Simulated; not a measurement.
## Structure search for BeH2

The calculation used DFT PBE, scalar-relativistic, plane waves, PAW. All cells share a 420 eV cutoff and Γ-centred k meshes spaced at most about 0.3 Å⁻¹ (2π included). No spin polarisation.

Formation energies are uncorrected and refer to the elements' standard structures at the same level (H₂ as a molecule).

Temperature and zero-point effects are left out. Only the structures computed here compete, so a lower one can exist. No dispersion correction is applied, so the spacing and binding between layers, chains or molecules are poorly described (P1), and this can change margins and order among such cells. Kohn–Sham gaps at this level usually fall short of measured ones. With hydrogen, zero-point motion can shift formation energies by some tens of meV/atom.

Invented guesses and database cells were relaxed alike, and ends that match in structure were merged. The 24 lowest of 51 are listed. ΔE counts from the first row. Coordination counts H atoms around Be (those within 1.25 times the shortest such distance or 1.15 times the sum of covalent radii). The ends were matched against large subsets of the Crystallography Open Database and the Materials Project, so a missing match doesn't prove that a structure is unreported.

```tsv
#	reached from	type and space group	atoms	Å³/atom	coordination	ΔE (meV/atom)	gap on mesh (eV)	in databases	checks
1	a relaxed cell, shaken at random and relaxed again	Cc (No. 9)	18	10.3	Be 4	0	5.31	no match	-
2	a Materials Project cell	Ibam (No. 72)	18	7.9	Be 4	11	5.44	Materials Project, matches COD	-
3	a relaxed cell, shaken at random and relaxed again	Cc (No. 9)	12	8.2	Be 4	15	5.19	no match	no imaginary mode on a 2×2×1 q mesh
4	4-connected net, bridging atoms on its edges, bridges bent, changed on relaxing	I-42d (No. 122)	6	8.3	Be 4	15	4.75	no match	no imaginary mode on a 4×4×4 q mesh
5	4-connected net, bridging atoms on its edges, bridges bent	P-62c (No. 190)	18	10.2	Be 4	15	5.51	no match	-
6	4-connected net, bridging atoms on its edges, bridges bent	R32 (No. 155)	9	9.4	Be 4	16	4.99	no match	imaginary modes on a 2×2×2 q mesh (to 86i cm⁻¹)
7	4-connected net, bridging atoms on its edges, bridges bent	C2 (No. 5)	12	10.0	Be 4	16	5.93	no match	imaginary modes on a 1×1×2 q mesh (to 105i cm⁻¹)
8	a relaxed cell, shaken at random and relaxed again	I-4 (No. 82)	24	9.2	Be 4	21	5.98	no match	-
9	a relaxed cell, shaken at random and relaxed again	I-43m (No. 217)	18	10.2	Be 4	22	5.31	no match	no imaginary mode at Γ (other wave vectors untested)
10	4-connected net, bridging atoms on its edges, bridges bent	C222_1 (No. 20)	12	8.1	Be 4	29	5.49	no match	no imaginary mode on a 2×2×2 q mesh
11	a relaxed cell, shaken at random and relaxed again	P6_1 (No. 169)	18	9.4	Be 4	30	5.69	no match	no imaginary mode at Γ (other wave vectors untested)
12	a relaxed cell, shaken at random and relaxed again	quartz, P3_121 (No. 152)	9	7.8	Be 4	31	5.85	no match	no imaginary mode on a 2×2×2 q mesh
13	a relaxed cell, shaken at random and relaxed again	P2_1 (No. 4)	18	8.7	Be 4	32	5.78	no match	phonons real on a 1×2×1 q mesh, imaginary between its points (to 42i cm⁻¹, which can come from the interpolation)
14	a relaxed cell, shaken at random and relaxed again	C2/m (No. 12)	18	9.2	Be 4	32	5.29	no match	imaginary modes on a 1×1×2 q mesh (to 159i cm⁻¹)
15	4-connected net, bridging atoms on its edges, bridges bent	P6_5 (No. 170)	18	9.1	Be 4	36	6.06	no match	imaginary modes on a 1×1×2 q mesh (to 60i cm⁻¹)
16	a relaxed cell, shaken at random and relaxed again	Pm (No. 6)	18	7.9	Be 4	37	5.86	no match	no imaginary mode at Γ (other wave vectors untested)
17	4-connected net, bridging atoms on its edges	Cmme (No. 67)	18	9.7	Be 4	37	5.69	no match	-
18	4-connected net, bridging atoms on its edges, bridges bent	P4_1 (No. 76)	12	9.0	Be 4	38	5.96	no match	imaginary modes on a 1×1×2 q mesh (to 190i cm⁻¹)
19	4-connected net, bridging atoms on its edges, bridges bent	Pccn (No. 56)	24	8.7	Be 4	41	5.63	no match	imaginary modes on a 2×1×1 q mesh (to 83i cm⁻¹)
20	4-connected net, bridging atoms on its edges, bridges bent	R-3m (No. 166)	18	11.4	Be 4	42	5.22	no match	-
21	4-connected net, bridging atoms on its edges, bridges bent	P6_422 (No. 181)	9	8.7	Be 4	43	6.00	no match	-
22	4-connected net, bridging atoms on its edges	P6_122 (No. 178)	18	9.7	Be 4	44	6.24	no match	-
23	a relaxed cell, shaken at random and relaxed again	P1 (No. 1)	6	9.4	Be 4	44	4.18	no match	no imaginary mode at Γ (other wave vectors untested)
24	4-connected net, bridging atoms on its edges, bridges bent	Pmma (No. 51)	18	11.1	Be 4	44	5.81	no match	imaginary modes on a 2×1×1 q mesh (to 370i cm⁻¹)
```

The lowest: Space group Cc (No. 9), monoclinic, a = 7.263 Å, b = 12.552 Å, c = 4.087 Å, β = 90.1°. Be on its first site is surrounded by 4 H at 1.42–1.44 Å; around Be on its second site lie 4 H at 1.43–1.44 Å; Be on its third site is surrounded by 4 H at 1.42–1.44 Å; H on its first site has 2 Be at 1.42–1.44 Å; H on its second site has 2 Be at 1.42–1.44 Å; 4 more sites not described. Its energy over the elements is −0.064 eV/atom. Whether it is stable depends on the other phases of the system, which aren't compared here. The Crystallography Open Database (COD) lists a cell that the form in Ibam (No. 72) matches; that form lies 11 meV/atom higher at this level, which the functional's error, temperature or pressure may reverse in nature.

```cif
data_structure
_symmetry_space_group_name_H-M 'Cc'
_symmetry_Int_Tables_number 9
_cell_length_a 7.2630
_cell_length_b 12.5523
_cell_length_c 4.0868
_cell_angle_alpha 90.000
_cell_angle_beta 90.145
_cell_angle_gamma 90.000
_cell_volume 372.58
loop_
_atom_site_label
_atom_site_type_symbol
_atom_site_symmetry_multiplicity
_atom_site_Wyckoff_symbol
_atom_site_fract_x
_atom_site_fract_y
_atom_site_fract_z
_atom_site_occupancy
Be1 Be 4 a 0.66600 0.21776 0.28973 1
Be2 Be 4 a 0.49494 0.94180 0.66300 1
Be3 Be 4 a 0.33915 0.77712 0.79061 1
H1 H 4 a 0.32021 0.76703 0.13912 1
H2 H 4 a 0.68903 0.22380 0.63853 1
H3 H 4 a 0.50513 0.27838 0.20472 1
H4 H 4 a 0.67106 0.10550 0.22736 1
H5 H 4 a 0.32396 0.88923 0.73176 1
H6 H 4 a 0.49074 0.95589 0.31418 1
```

The second: Space group Ibam (No. 72), orthorhombic, a = 4.144 Å, b = 8.969 Å, c = 7.644 Å. Around Be on a site of symmetry 222 lie 4 H at 1.43 Å; Be on a site of symmetry m has 4 H at 1.43–1.44 Å; around H on a site of symmetry 1 lie 2 Be at 1.43 Å; H on a site of symmetry m has 2 Be at 1.44 Å. Counting H atoms around Be, the first and the second both have Be 4. Shaken at random and relaxed again, row 10 came back. Shaken at random and relaxed again, row 20 falls into row 9, 21 meV/atom lower, so it is a saddle point or a shallow minimum. Shaken at random and relaxed again, row 21 falls into row 12, 13 meV/atom lower, so it is a saddle point or a shallow minimum. Shaken at random and relaxed again, row 22 falls into row 13, 12 meV/atom lower, so it is a saddle point or a shallow minimum. Shaken at random and relaxed again, row 4 came back. Shaken at random and relaxed again, row 5 falls into row 1, 15 meV/atom lower, so it is a saddle point or a shallow minimum. Cells without such a test can be saddle points. Some types were kept out of the candidates beforehand, so the set may lack a known form.
